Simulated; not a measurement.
Values for one crystal, relaxed and computed with plane-wave PAW PBE; other levels are named.

```yaml
volume_per_atom: 10.87 Å³
electronic_character: metallic (no gap)
Formation energy from the elements (no fitted shifts): -776 meV/atom
Density of states at the Fermi level: 0.51 states/eV per atom (mean over ±0.08 eV)
```

### Question
Pick the material that matches.
(A) IrO2, rutile
(B) TiGe2, P6/mmm (Ti on 1a, Ge on 2d)
(C) NiSb, NiAs type
(D) TaAs, I4_1md (Ta on 4a, As on 4a)

### Answer
A, IrO2, rutile

Space group P4_2/mnm (rutile). Symmetry was held in the PBE relaxation. The run is not spin-polarised. The references are the lowest solids computed at this level, not always the standard phases (solids in place of the gases). Spin–orbit coupling is left out wherever it is not named.

Potentials: the later of the program's two PAW sets.
